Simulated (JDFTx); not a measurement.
System: Nb2C(0001) (P-3m1 bulk; lattice of mp-2318, not re-optimised at this level), 1x1 cell of 5 atoms in 5 planes (Nb outermost, slab composition Nb4C), area 8.58 Å² a face, 7.3 Å between the outermost planes in a cell 23.5 Å high; k mesh 8×8×1, Fermi width 0.01 Ha, no spin polarisation. Whether this polymorph is the ambient one wasn't checked. Neither spin polarisation nor a larger cell was tried.

Profiles through the double layer of this slab, charged, in CANDLE, water, 1 M NaCl; PBE, GBRV ultrasoft potentials, plane waves to 20/100 Ha, JDFTx (a modified build). z is the height above the outermost atoms, φ the plane-averaged electrostatic potential energy of an electron (zero in the bulk liquid), ρ_b the bound charge of solvent and ions, s the cavity shape function (0 in the solid, 1 in the liquid).

```
z (Å)  n (e/Å³)     s  φ (eV)  ρ_b (10⁻³ e/Å³)
-----  --------  ----  ------  ---------------
0.81     0.2755  0.00  -2.539             0.00
1.28     0.0674  0.00  -2.592            -0.28
1.75     0.0206  0.00  -1.138            -7.31
2.22     0.0060  0.02  -0.246           -11.67
2.69     0.0016  0.20  -0.102            -1.17
3.16     0.0004  0.49  -0.071             0.07
3.63     0.0001  0.78  -0.057             0.01
4.10     0.0000  0.97  -0.048            -0.01
4.57     0.0000  1.00  -0.041            -0.01
5.04     0.0000  1.00  -0.035            -0.02
5.51     0.0000  1.00  -0.030            -0.02
5.98     0.0000  1.00  -0.026            -0.01
6.45     0.0000  1.00  -0.022            -0.01
6.92     0.0000  1.00  -0.019            -0.01
7.39     0.0000  1.00  -0.016            -0.01
7.86     0.0000  1.00  -0.014            -0.01
```

Q: Is the electrode positively or negatively charged, and roughly by how much?

A: Positively: σ = 15.5 μC/cm² per face. The liquid's bound charge is of the opposite sign overall, and far from the surface φ decays with the screening length (3.0 Å).
